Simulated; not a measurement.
Cu$_{3}$Ge:
```xyz
8
Lattice="4.1575 0.0000 0.0000 0.0000 5.2177 0.0000 0.0000 0.0000 4.5053" Properties=species:S:1:pos:R:3 pbc="T T T"
Cu     0.0000     2.6089     0.7483
Cu     2.0787     0.0000     3.7570
Cu     2.0787     1.2964     1.5170
Cu     2.0787     3.9213     1.5170
Cu     0.0000     1.3125     2.9883
Cu     0.0000     3.9053     2.9883
Ge     2.0787     2.6089     3.7273
Ge     0.0000     0.0000     0.7780
```

Relaxed with PBEsol. Special points in fractions of this cell's reciprocal vectors: Γ (0.000, 0.000, 0.000); X (0.500, 0.000, 0.000); S (0.500, 0.500, 0.000); Y (0.000, 0.500, 0.000); Z (0.000, 0.000, 0.500); U (0.500, 0.000, 0.500); R (0.500, 0.500, 0.500); T (0.000, 0.500, 0.500).

Q: List the band energies nearest the Fermi level at these points for PBEsol with spin–orbit coupling (plane waves, PAW).

A: In eV from the Fermi level; about four levels below and three above (degenerate sets whole), none deeper than 8.9 eV; points with the same levels are listed once.

```tsv
k	below	above
Γ	-1.58 -1.58 -0.85 -0.85	0.66 0.66 1.26 1.26
X	-1.13 -1.13 -1.13 -1.13	1.58 1.58 1.58 1.58
S	-2.33 -2.33 -2.33 -2.33	0.03 0.03 0.03 0.03
Y	-0.31 -0.31 -0.31 -0.31	1.29 1.29 1.29 1.29
Z	-1.55 -1.55 -0.62 -0.62	0.17 0.17 0.24 0.24
U	-1.79 -1.79 -1.79 -1.79	0.88 0.88 0.88 0.88
R	-2.07 -2.07 -2.07 -2.07	5.20 5.20 5.20 5.20
T	-2.30 -2.30 -2.30 -2.30	0.80 0.80 0.80 0.80
```

Space group Pmmn. The workflow started from a Materials Project entry (that database holds measured and hypothetical structures alike); the Crystallography Open Database copy checked does not list it. Whether it is the stable phase at ambient conditions was not checked. The cell was relaxed with PBEsol under the symmetry of its start; whether a distortion lowers the energy is not shown. No spin polarisation was allowed. The Fermi level is from a 7×6×7 k-mesh with 0.05 eV Gaussian smearing.

Potentials: the earlier of the program's two PAW sets. The files were generated under PBE; for other functionals the program regenerates the frozen cores, and for LDA and PBEsol the local potential too.
